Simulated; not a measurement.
# YSbPb2O6: 123Sb NMR of the central transition

Cell: a COD entry, ions relaxed with PBE at fixed cell.

Space group C2/c (No. 15); a = 10.1966, b = 5.8383, c = 10.1659 Å, β = 108.68°.

| site | Wyckoff | site symmetry | x | y | z |
| --- | --- | --- | --- | --- | --- |
| Y | 4e | 2 | 0.5000 | 0.7487 | 0.7500 |
| Sb | 4d | -1 | 0.2500 | 0.2500 | 0.5000 |
| Pb | 8f | 1 | 0.6318 | 0.2739 | 0.6260 |
| O9 | 8f | 1 | 0.5970 | 0.7069 | 0.5824 |
| O13 | 8f | 1 | 0.1514 | 0.0338 | 0.3481 |
| O17 | 8f | 1 | 0.3441 | 0.0160 | 0.1177 |

One atom of each set is listed; the run and its k-mesh use a cell of 20 atoms with edges of 5.87, 5.87, 10.17 Å.

All values are calculated (DFT, r2SCAN, plane waves and PAW, scalar-relativistic, 500 eV cutoff, Γ-centred 5×5×3 k-points, Fermi–Dirac smearing 0.02 eV), not measured.

123Sb has I = 7/2 and Q = -692.0 mb (Pyykkö 2018); at 23.5 T its Larmor frequency is ν₀ = 130.5 MHz (from the bare nuclear moment; shielding lowers the observed one by a per cent or two). Only the quadrupole interaction is simulated: positions count from each site's isotropic chemical shift, and shift anisotropy, dipolar and J coupling are left out.

(1) Simulate the second-order pattern (static powder, Gaussian broadening 10 kHz) of site Sb (6 O at 2.00–2.01 Å).

## Answers

(1) The calculation gives C_Q = -46.5 MHz and η = 0.43, so ν_Q = 3.32 MHz and the centre of gravity lies at -344 ppm (-44.9 kHz).

| offset (kHz) | height |
| --- | --- |
| -218.1 | 0 |
| -203.4 | 16 |
| -188.7 | 44 |
| -174.0 | 47 |
| -159.3 | 50 |
| -144.5 | 54 |
| -129.8 | 59 |
| -115.1 | 65 |
| -100.4 | 76 |
| -85.6 | 100 |
| -70.9 | 91 |
| -56.2 | 75 |
| -41.5 | 70 |
| -26.8 | 67 |
| -12.0 | 66 |
| 2.7 | 63 |
| 17.4 | 56 |
| 32.1 | 64 |
| 46.9 | 88 |
| 61.6 | 91 |
| 76.3 | 51 |
| 91.0 | 43 |
| 105.8 | 15 |
| 120.5 | 0 |

The largest force is 0.4 eV/Å, so the atoms aren't at the calculated equilibrium and relaxing them would move these values. Without spin–orbit coupling (the program notes it for Sb) the gradients can shift by some per cent, and by up to a factor of two, as the program warns. With these PAW files V_zz is typically within 2 to 3 % of all-electron values, but misses above 10 % occur on Sb.

The run behind this (20 atoms in its input) needed 2.4 min (wall time) on one thread of Arm Neoverse V1. The command was `dft run input.yaml --threads 1 --pin off --max-ram 3072MiB --backend cpu --events-out ev --progress --plain --runs-dir out`. The host was shared, and the program was a development build.
